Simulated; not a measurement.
MgS:
```cif
data_Mg4S4
_chemical_formula_sum 'Mg4 S4'
_space_group_name_H-M_alt 'P42/mnm'
_space_group_IT_number 136
_space_group_name_Hall '-P 4n 2n'
_cell_length_a 6.87628
_cell_length_b 6.87628
_cell_length_c 4.08073
_cell_angle_alpha 90.000
_cell_angle_beta 90.000
_cell_angle_gamma 90.000
loop_
_atom_site_label
_atom_site_type_symbol
_atom_site_symmetry_multiplicity
_atom_site_Wyckoff_symbol
_atom_site_fract_x
_atom_site_fract_y
_atom_site_fract_z
_atom_site_occupancy
Mg1 Mg 4 g 0.17316 0.17316 0.50000 1
S1 S 4 f 0.31207 0.31207 0.00000 1
```

Relaxed at zero pressure with PBE in a plane-wave PAW code.

**Question.** The volume is raised by 3 % and shape and atoms relax at that volume. What pressure results, and how do the axes share the change?

**Answer.** -1.4 GPa; a 1.3 %, b 1.3 %, c 0.4 %; the energy rises by 3 meV/atom.

**Question.** The gap sampled on the k-mesh is 3.35 eV before. And after?

**Answer.** 3.24 eV.

**Question.** Give the new structure.

**Answer.** 
Space group P4₂/mnm (No. 136); a = 6.963 Å, b = 6.963 Å, c = 4.099 Å, α = 90.00°, β = 90.00°, γ = 90.00°

| atom | site | symmetry | x | y | z |
|---|---|---|---|---|---|
| Mg | 4g | m.2m | 0.1733 | 0.1733 | 0.5000 |
| S | 4f | m.2m | 0.3134 | 0.3134 | 0.0000 |

The phase is kept; no other phase was compared at this pressure.

Space group P4_2/mnm. The start of the workflow was typed in or built on a structure type; neither database checked (COD, Materials Project) lists it. COD files the formula under space group No. 225. Whether it is the stable phase at ambient conditions was not checked. The cell was relaxed with PBE under the symmetry of its start; its stability against distortions is not shown here.

Potentials: the earlier of the program's two PAW sets.
